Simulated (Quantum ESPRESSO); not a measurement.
CsCdCl3, space group P4/mmm (No. 123):

```
CELL_PARAMETERS angstrom
      5.21176     0.00000     0.00000
      0.00000     5.21176     0.00000
      0.00000     0.00000     5.36969
ATOMIC_POSITIONS crystal
  Cs 0.00000 0.00000 0.00000
  Cd 0.50000 0.50000 0.50000
  Cl 0.00000 0.50000 0.50000
  Cl 0.50000 0.00000 0.50000
  Cl 0.50000 0.50000 0.00000
```
The cell was made here from a computed Materials Project entry: strained by +2 % along the cube axis and by -1 % across it, atoms relaxed (PBE without dispersion, pw.x of a modified build of Quantum ESPRESSO, symmetry kept). The parent is CsCdCl3 in Pm-3m; whether this form has been observed was not checked. Stability against distortions was not tested.

```
site  Wyckoff letter  site symmetry
----  --------------  -------------
Cs                 a          4/mmm
Cd                 d          4/mmm
Cl1                e            mmm
Cl2                c          4/mmm
```

Cores are frozen. Against all-electron runs on small test molecules, this scheme's |Vzz| missed by −3 to −9 % on Cl. Cs, Cd had no test against all-electron runs. Spin–orbit coupling is left out, a limit on Cs.

Q: Where does symmetry force the field gradient to vanish or to be axial, and what does PBE PAW (JTH datasets; density from pw.x of Quantum ESPRESSO, gradients reconstructed from it by a script) give?

A: 
```tsv
site	by symmetry	Vzz (a.u.)	η_Q
Cs	axial, η = 0 (an axis of order 3 or more)	0.041	0.00
Cd	axial, η = 0 (an axis of order 3 or more)	0.230	0.00
Cl1	η is free	1.471	0.03
Cl2	axial, η = 0 (an axis of order 3 or more)	1.342	0.00
```
